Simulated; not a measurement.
LaTe (rock salt, space group No. 225), plane-wave PAW PBE, all energies at zero smearing, with the estimated change up to a 700 eV cutoff added, with one set of potentials and settings (totals compare only within such a set). Cell of 2 atoms (1 La, 1 Te): -13233.233 eV.

| element | reference phase | E (eV/atom) |
|---|---|---|
| La | P6_3/mmc, 4 atoms in the cell | -6250.0953 |
| Te | P3_221, 3 atoms in the cell | -6979.9590 |

Formation energy per atom, worked out: (-13233.233 − 1×(-6250.0953) − 1×(-6979.9590))/2 = -1.589 eV/atom (-153 kJ per mol of atoms), at 0 K, without zero-point energy or fitted corrections.

Space group Fm-3m (rock salt). The workflow started from an entry of the Crystallography Open Database (COD). Whether it is the stable phase at ambient conditions was not checked. The PBE relaxation kept the symmetry of its start; whether a distortion lowers the energy is not shown. The references are the lowest solids computed at this level, not always the standard phases. Spin–orbit coupling is left out wherever it is not named.

Potentials: the later of the program's two PAW sets.
